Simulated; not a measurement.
FeSi (CsCl type, Pm-3m) under volume change, plane-wave PAW PBE, scaled uniformly.

```
V (Å³/atom)  E − E(relaxed) (meV/atom)     P (GPa)
-----------  -------------------------  ----------
9.556                             74.4       27.51
9.871                             31.2       16.87
10.187                      (withheld)  (withheld)
10.502                             0.0        0.00
10.817                             6.3       -6.36
11.132                            24.7      -12.14
11.447                      (withheld)  (withheld)
```

Question: Complete the blanks.

Answer: 
- 11.447, E − E(relaxed) (meV/atom): 53.3
- 11.447, P (GPa): -16.70
- 10.187, E − E(relaxed) (meV/atom): 7.2
- 10.187, P (GPa): 7.68

Question: What does a third-order Birch–Murnaghan fit give for V₀, B₀ and B′?

Answer: V₀ = 10.50 Å³/atom, B₀ = 236 GPa, B′ = 4.5.

The cell is a constructed one: a structure type filled with these elements; neither database checked (COD, Materials Project) lists it. COD files the formula under space group No. 198, so this cell is another polymorph or a model. Whether it is the stable phase at ambient conditions was not checked. The PBE relaxation kept the symmetry of its start; whether a distortion lowers the energy is not shown. The workflow began spin-polarised and lost its moments. The cell computed holds one magnetic atom, so no antiferromagnetic order was within reach.

Potentials: the later of the program's two PAW sets.
